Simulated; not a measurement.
A run. Input:

Input:
```yaml
crystal:
  lattice:
    - [3.1065637329, 0.0, 0.0]
    - [-1.5532818664, 2.6903631111, 0.0]
    - [0.0, 0.0, 36.0]
  periodic: [true, true, false]
  atoms:
    - { symbol: O, position: [0.0, 0.0, 0.4296197639] }
    - { symbol: Ti, position: [0.3333333333, 0.6666666667, 0.454219113] }
    - { symbol: N, position: [0.6666666667, 0.3333333333, 0.4891422731] }
    - { symbol: Ti, position: [0.0, 0.0, 0.5211359922] }
    - { symbol: Se, position: [0.3333333333, 0.6666666667, 0.5703802361] }
kpoints:
  mp_grid: { grid: [24, 24, 1] }
basis: { xc_grid: 2 }
hamiltonian:
  xc: pbe
  pseudopotentials: { kind: paw }
scf:
  occupations: { method: gaussian, width: 0.05 }
relax:
  f_tol: 0.002
  max_steps: 80
  cell: { stress_2d_tol: 0.01 }
output:
  eigenvalues: true
```

Output (shortened):

```
Pseudopotential: O, paw, valence charge 6
Pseudopotential: Ti, paw, valence charge 12
Pseudopotential: N, paw, valence charge 5
Pseudopotential: Se, paw, valence charge 16
Functional definition: PBE
Crystal: 5 atoms, lattice volume = 300.880 Å³
Basis set: ecut = 420 eV, 5821 PW (Γ), exchange–correlation on 48×48×486 points (8 copies of the dense FFT grid, shifted against one another)
Bands: 31, of which v1, the nominal top of the filled ones, is band 26 counted from 1 (25 counted from 0)
Symmetry: 6 space group operations
Space group: P3m1 (ITA 156), of the structure as read, at distance tolerance 6.7e-5 Å
k-points: 61 of 576 (time reversal used)
SCF iter   1: F=—  HF=-11426.343171 eV  |F-HF|=—  |Δ(HF+E_count)|=         —  Δρ=4.10e-3  dr2=1.53e-1  ethr=1.77e-3  ⟨swp⟩=10.2  Hψ=10988  notcnv=0
preconditioner: auto → LDOS
SCF iter   2: F=—  HF=-11426.330114 eV  |F-HF|=—  |Δ(HF+E_count)|=   1.31e-2  Δρ=3.24e-3  dr2=4.63e-2  ethr=3.00e-4  ⟨swp⟩=3.3  Hψ=4112  notcnv=0  defer=64
SCF iter   3: F=—  HF=-11426.324122 eV  |F-HF|=—  |Δ(HF+E_count)|=   5.99e-3  Δρ=8.56e-4  dr2=5.90e-3  ethr=9.08e-5  ⟨swp⟩=3.0  Hψ=3565  notcnv=0  defer=64
SCF iter   4: F=—  HF=-11426.323916 eV  |F-HF|=—  |Δ(HF+E_count)|=   2.06e-4  Δρ=2.15e-4  dr2=4.20e-4  ethr=1.16e-5  ⟨swp⟩=3.2  Hψ=3155  notcnv=0  defer=64
SCF iter   5: F=—  HF=-11426.323909 eV  |F-HF|=—  |Δ(HF+E_count)|=   7.66e-6  Δρ=7.33e-5  dr2=7.31e-5  ethr=8.24e-7  ⟨swp⟩=3.2  Hψ=3483  notcnv=0  defer=64
SCF iter   6: F=—  HF=-11426.324026 eV  |F-HF|=—  |Δ(HF+E_count)|=   1.17e-4  Δρ=2.24e-5  dr2=3.88e-6  ethr=1.43e-7  ⟨swp⟩=2.3  Hψ=2731  notcnv=0  defer=64
SCF iter   7: F=—  HF=-11426.324028 eV  |F-HF|=—  |Δ(HF+E_count)|=   1.68e-6  Δρ=8.51e-6  dr2=5.08e-7  ethr=7.61e-9  ⟨swp⟩=3.2  Hψ=3481  notcnv=0  defer=64
iter 8 did not close the SCF: its close was put off until two iterations running show no level that it waits for move by more than its bar …
SCF iter   8: F=-11426.324028 eV  HF=-11426.324028 eV  |F-HF|=9.03e-8  |Δ(HF+E_count)|=   5.12e-7  Δρ=2.71e-6  dr2=4.94e-8  ethr=1.96e-10  ⟨swp⟩=17.0  Hψ=10758  notcnv=0
iter 9 did not close the SCF: its close was put off until two iterations running show no level that it waits for move by more than its bar …
SCF iter   9: F=-11426.324028 eV  HF=-11426.324028 eV  |F-HF|=2.39e-8  |Δ(HF+E_count)|=   1.03e-7  Δρ=1.01e-6  dr2=4.12e-9  ethr=9.68e-11  ⟨swp⟩=4.4  Hψ=7667  notcnv=0
SCF iter  10: F=-11426.324028 eV  HF=-11426.324028 eV  |F-HF|=1.90e-9  |Δ(HF+E_count)|=   2.48e-8  Δρ=2.39e-7  dr2=2.22e-10  ethr=8.07e-12  ⟨swp⟩=3.6  Hψ=7351  notcnv=0
SCF 1 converged in 10 iterations: F = -11426.324028 eV  dr2 = 2.22e-10
relax step   1: F+E_penalty+E_count = -11426.32402834 eV  Δ(F+E_penalty+E_count) = +0.000e0 eV  max|allowed force component| = 4.916e-2 eV/Å  Δτ_max = 0.0000 Å  P = -0.015 N/m  Ω = 300.880 Å³  fix = [c, alpha, beta]  reactions: c  0.000 N/m  (10 SCF iters, …
Crystal: 5 atoms, lattice volume = 300.501 Å³
iter 1 solved again at ethr=1.54e-6 eV; its pass at ethr=3.10e-3 eV (dr2=7.88e-4 eV) is discarded
SCF iter   1: F=—  HF=-11426.324341 eV  |F-HF|=—  |Δ(HF+E_count)|=         —  Δρ=2.40e-4  dr2=7.94e-4  ethr=1.54e-6  ⟨swp⟩=2.3  Hψ=12155  notcnv=0
preconditioner: auto → LDOS
SCF iter   2: F=—  HF=-11426.324267 eV  |F-HF|=—  |Δ(HF+E_count)|=   7.42e-5  Δρ=1.23e-4  dr2=1.03e-4  ethr=1.54e-6  ⟨swp⟩=2.9  Hψ=2949  notcnv=0
SCF iter   3: F=—  HF=-11426.324374 eV  |F-HF|=—  |Δ(HF+E_count)|=   1.06e-4  Δρ=7.81e-5  dr2=2.85e-5  ethr=2.02e-7  ⟨swp⟩=3.0  Hψ=3209  notcnv=0
SCF iter   4: F=—  HF=-11426.324371 eV  |F-HF|=—  |Δ(HF+E_count)|=   2.75e-6  Δρ=1.73e-5  dr2=2.17e-6  ethr=5.59e-8  ⟨swp⟩=2.8  Hψ=3112  notcnv=0
SCF iter   5: F=-11426.324372 eV  HF=-11426.324371 eV  |F-HF|=2.67e-7  |Δ(HF+E_count)|=   6.88e-7  Δρ=4.70e-6  dr2=8.74e-8  ethr=2.96e-10  ⟨swp⟩=9.2  Hψ=12479  notcnv=0
SCF 2 converged in 5 iterations: F = -11426.324372 eV  dr2 = 8.74e-8
relax step   2: F+E_penalty+E_count = -11426.32437171 eV  Δ(F+E_penalty+E_count) = -3.434e-4 eV  max|allowed force component| = 2.110e-2 eV/Å  Δτ_max = 0.0064 Å  P = +0.006 N/m  Ω = 300.501 Å³  energy of the carried Pulay correction = +1.700e-4 eV  fix = [c, …
Crystal: 5 atoms, lattice volume = 300.581 Å³
iter 1 solved again at ethr=2.96e-7 eV; its pass at ethr=3.10e-3 eV (dr2=1.51e-4 eV) is discarded
SCF iter   1: F=—  HF=-11426.324272 eV  |F-HF|=—  |Δ(HF+E_count)|=         —  Δρ=1.32e-4  dr2=1.48e-4  ethr=2.96e-7  ⟨swp⟩=2.2  Hψ=12102  notcnv=0
preconditioner: auto → LDOS
SCF iter   2: F=—  HF=-11426.324260 eV  |F-HF|=—  |Δ(HF+E_count)|=   1.19e-5  Δρ=5.84e-5  dr2=1.09e-5  ethr=2.91e-7  ⟨swp⟩=3.6  Hψ=3397  notcnv=0
SCF iter   3: F=—  HF=-11426.324364 eV  |F-HF|=—  |Δ(HF+E_count)|=   1.04e-4  Δρ=1.89e-5  dr2=1.57e-6  ethr=2.13e-8  ⟨swp⟩=3.0  Hψ=3658  notcnv=0
SCF iter   4: F=—  HF=-11426.324364 eV  |F-HF|=—  |Δ(HF+E_count)|=   2.42e-7  Δρ=3.64e-6  dr2=1.45e-7  ethr=3.07e-9  ⟨swp⟩=2.9  Hψ=3310  notcnv=0
SCF iter   5: F=—  HF=-11426.324364 eV  |F-HF|=—  |Δ(HF+E_count)|=   1.19e-7  Δρ=1.99e-6  dr2=3.37e-8  ethr=5.45e-11  ⟨swp⟩=10.4  Hψ=10470  notcnv=0
SCF iter   6: F=-11426.324364 eV  HF=-11426.324364 eV  |F-HF|=2.12e-8  |Δ(HF+E_count)|=   2.87e-8  Δρ=6.74e-7  dr2=6.11e-9  ethr=5.45e-11  ⟨swp⟩=5.1  Hψ=6580  notcnv=0
SCF 3 converged in 6 iterations: F = -11426.324364 eV  dr2 = 6.11e-9
relax step   3: F+E_penalty+E_count = -11426.32436442 eV  Δ(F+E_penalty+E_count) = +7.285e-6 eV  max|allowed force component| = 9.652e-3 eV/Å  Δτ_max = 0.0025 Å  P = +0.014 N/m  Ω = 300.581 Å³  energy of the carried Pulay correction = +1.339e-4 eV  fix = [c, …
Crystal: 5 atoms, lattice volume = 300.585 Å³
iter 1 solved again at ethr=5.76e-8 eV; its pass at ethr=3.10e-3 eV (dr2=2.94e-5 eV) is discarded
SCF iter   1: F=—  HF=-11426.324260 eV  |F-HF|=—  |Δ(HF+E_count)|=         —  Δρ=4.14e-5  dr2=2.90e-5  ethr=5.76e-8  ⟨swp⟩=2.0  Hψ=11581  notcnv=0
preconditioner: auto → LDOS
SCF iter   2: F=—  HF=-11426.324223 eV  |F-HF|=—  |Δ(HF+E_count)|=   3.71e-5  Δρ=2.40e-5  dr2=2.35e-6  ethr=5.68e-8  ⟨swp⟩=2.6  Hψ=2557  notcnv=0
SCF iter   3: F=—  HF=-11426.324368 eV  |F-HF|=—  |Δ(HF+E_count)|=   1.45e-4  Δρ=1.14e-5  dr2=7.94e-7  ethr=4.62e-9  ⟨swp⟩=3.5  Hψ=3632  notcnv=0
SCF iter   4: F=—  HF=-11426.324368 eV  |F-HF|=—  |Δ(HF+E_count)|=   1.23e-7  Δρ=3.42e-6  dr2=1.92e-7  ethr=1.56e-9  ⟨swp⟩=2.6  Hψ=2670  notcnv=0
SCF iter   5: F=—  HF=-11426.324368 eV  |F-HF|=—  |Δ(HF+E_count)|=   4.21e-8  Δρ=1.28e-6  dr2=2.09e-8  ethr=3.77e-10  ⟨swp⟩=2.3  Hψ=2668  notcnv=0
SCF iter   6: F=-11426.324368 eV  HF=-11426.324368 eV  |F-HF|=6.00e-9  |Δ(HF+E_count)|=   2.94e-8  Δρ=3.31e-7  dr2=7.04e-10  ethr=1.14e-11  ⟨swp⟩=9.3  Hψ=9745  notcnv=0
SCF 4 converged in 6 iterations: F = -11426.324368 eV  dr2 = 7.04e-10
relax step   4: F+E_penalty+E_count = -11426.32436827 eV  Δ(F+E_penalty+E_count) = -3.846e-6 eV  max|allowed force component| = 5.528e-4 eV/Å  Δτ_max = 0.0006 Å  P = +0.003 N/m  Ω = 300.585 Å³  energy of the carried Pulay correction = +1.321e-4 eV  fix = [c, …
Crystal: 5 atoms, lattice volume = 300.585 Å³
iter 1 solved again at ethr=1.32e-6 eV; its pass at ethr=3.10e-3 eV (dr2=6.73e-4 eV) is discarded
SCF iter   1: F=—  HF=-11426.324129 eV  |F-HF|=—  |Δ(HF+E_count)|=         —  Δρ=3.35e-6  dr2=2.18e-8  ethr=1.32e-6  ⟨swp⟩=5.2  Hψ=18185  notcnv=0
preconditioner: auto → LDOS
SCF iter   2: F=—  HF=-11426.324238 eV  |F-HF|=—  |Δ(HF+E_count)|=   1.09e-4  Δρ=2.94e-6  dr2=2.76e-8  ethr=4.28e-11  ⟨swp⟩=6.8  Hψ=7886  notcnv=0
SCF iter   3: F=—  HF=-11426.324238 eV  |F-HF|=—  |Δ(HF+E_count)|=   2.22e-8  Δρ=8.71e-7  dr2=2.29e-9  ethr=4.28e-11  ⟨swp⟩=3.2  Hψ=3814  notcnv=0
SCF iter   4: F=—  HF=-11426.324238 eV  |F-HF|=—  |Δ(HF+E_count)|=  3.38e-10  Δρ=4.70e-7  dr2=9.47e-10  ethr=4.48e-12  ⟨swp⟩=2.8  Hψ=3131  notcnv=0
SCF iter   5: F=—  HF=-11426.324238 eV  |F-HF|=—  |Δ(HF+E_count)|=  7.60e-10  Δρ=1.50e-7  dr2=1.05e-10  ethr=1.86e-12  ⟨swp⟩=3.3  Hψ=3684  notcnv=0
SCF iter   6: F=—  HF=-11426.324238 eV  |F-HF|=—  |Δ(HF+E_count)|=  9.09e-12  Δρ=2.80e-8  dr2=2.53e-12  ethr=2.05e-13 (applied; sched 1.00e-12)  ⟨swp⟩=3.5  Hψ=4286  notcnv=0
SCF iter   7: F=-11426.324238 eV  HF=-11426.324238 eV  |F-HF|=1.82e-12  |Δ(HF+E_count)|=  6.55e-11  Δρ=1.24e-8  dr2=5.73e-13  ethr=1.00e-12  ⟨swp⟩=11.4  Hψ=11392  notcnv=0
SCF 5 converged in 7 iterations: F = -11426.324238 eV  dr2 = 5.73e-13
relax step   5: F+E_penalty+E_count = -11426.32423823 eV  Δ(F+E_penalty+E_count) = +1.300e-4 eV  max|allowed force component| = 5.493e-4 eV/Å  Δτ_max = 0.0000 Å  P = +0.000 N/m  Ω = 300.585 Å³  fix = [c, alpha, beta]  reactions: c +0.000 N/m  stress off …
basis re-selected at this cell: Δ(F+E_penalty+E_count) = +1.300e-4 eV, ΔP = -0.003 N/m vs the last step
the relaxation is at rest under the 6 symmetry operations that the run kept from its start: a minimum is not shown …
SCF converged after 7 iterations
Free energy (F): -11426.324238 eV
Harris-Foulkes:  -11426.324238 eV  (|F-HF|=1.82e-12)
Internal energy: -11426.320148 eV  (E = F + TS)
E sigma→0 (E₀):  -11426.322193 eV
Entropy (-TS):   -0.004091 eV (-0.818 meV/atom)
Fermi energy:    -5.251600 eV
--- Per-component energies (eV) ---
  E_band       = -1548.516652
  E_kinetic    = 971.327459
  E_local      = -195351.788519  (includes V_loc(G=0)·N_el)
  E_nonlocal   = -490.894310
  E_hartree    = 97006.582474
  E_xc         = -436.263407
  E_vxc        = -517.007469  (∫ρ·V_xc dr)
  E_paw        = -4289.055454  (= ΣΔE_a)
  E_vpaw       = -173.320989  (= ΣTr[D̂ρ^β])
  E_aug_tail   = 0.002206  (compensation charges beyond the density's cutoff)
  E_ewald      = 91163.769404
  E_smearing   = -0.004091  (= −TS)
  E_closure    =  0.000000  (closes the sum)
  Σ components = -11426.324238   (vs F -11426.324238, Δ=0.00e0)
  [band-id]    e_kinetic+e_local+e_nonlocal+2·e_hartree+e_vxc+e_vpaw+e_augmentation_tail = -1548.516676   (vs E_band -1548.516652, Δ=-2.38e-5)
--- Forces (eV/Å), atoms counted from 1 ---
  atom   1  O      0.00000000     0.00000000    -0.00054930
  atom   2  Ti     0.00000000     0.00000000     0.00015375
  atom   3  N      0.00000000     0.00000000     0.00049472
  atom   4  Ti     0.00000000     0.00000000    -0.00021676
  atom   5  Se     0.00000000     0.00000000     0.00011751
  max |Σ_I F_I| component: 7.83e-8 eV/Å
--- 2D stress c σ (N/m, compression-positive) ---
        0.000379       0.000000       0.000000
        0.000000       0.000379       0.000000
        0.000000       0.000000       0.000000
  P = ½ c Tr σ = 0.0004 N/m
--- Band table (eV; the first three rows and the last of 61) ---
  k-point 0: bands = ["-63.4487", "-62.4240", "-52.7936", "-52.7936", "-52.7448", "-52.7448", "-52.7291", "-39.7460", "-39.5303", "-39.5303", "-38.7217", "-38.5737", "-38.5737", "-24.2354", "-20.8128", "-19.5244", "-11.7335", "-10.6696", "-10.6696", …
  k-point 1: bands = ["-63.4480", "-62.4233", "-52.7936", "-52.7934", "-52.7449", "-52.7449", "-52.7290", "-39.7445", "-39.5372", "-39.5316", "-38.7206", "-38.5795", "-38.5750", "-24.2247", "-20.8000", "-19.5065", "-11.7148", "-10.6890", "-10.6559", …
  k-point 2: bands = ["-63.4458", "-62.4212", "-52.7936", "-52.7930", "-52.7450", "-52.7449", "-52.7288", "-39.7401", "-39.5576", "-39.5356", "-38.7172", "-38.5964", "-38.5786", "-24.1939", "-20.7627", "-19.4518", "-11.6606", "-10.7331", "-10.6159", …
  k-point 60: bands = ["-63.3989", "-62.3775", "-52.7888", "-52.7885", "-52.7473", "-52.7468", "-52.7242", "-39.8295", "-39.7640", "-39.6444", "-38.8141", "-38.7878", "-38.6512", "-23.6929", "-20.0205", "-17.2283", "-11.1591", "-11.0688", "-10.7233", …
--- Relaxed structure (4 steps of the walk, 4 accepted, 1 SCFs on fresh bases) ---
  F+E_penalty+E_count = -11426.32423823 eV   max|allowed force component| = 5.493e-4 eV/Å   (the final SCF, on the basis selected at the relaxed cell)
  cell:  # Å, volume = 300.5855 Å³
    - [3.105041714866348, -2.8853371692825798e-11, -9.354340984652551e-83]
    - [-1.5525208574081861, 2.6890450048990817, 1.8718385502459446e-82]
    - [-1.084015344284874e-81, 1.8788680913579421e-81, 36.0]
  atoms:
    - { symbol: O, position: [-8.899038632803122e-17, 1.5493823955736066e-17, 0.4295202114062229] }
    - { symbol: Ti, position: [0.33333333333333326, 0.6666666666666666, 0.45423205366448016] }
    - { symbol: N, position: [0.6666666666666666, 0.3333333333333333, 0.4891330537341847] }
    - { symbol: Ti, position: [-8.88546602783979e-17, 1.5532602827059783e-17, 0.521114749230966] }
    - { symbol: Se, position: [0.33333333333333326, 0.6666666666666666, 0.5704973102641461] }
```

Cost: about 6 core-minutes (a rough figure) on shared cores.

The layer was typed in or built on a layer type; whether it exists free-standing was not checked. The PBE relaxation kept the symmetry of its start; its stability against distortions is not shown here. The run is not spin-polarised. Scalar-relativistic: spin–orbit coupling is off unless named, which matters more the heavier the elements.

Potentials: the later of the program's two PAW sets.

The program is a plane-wave DFT code.
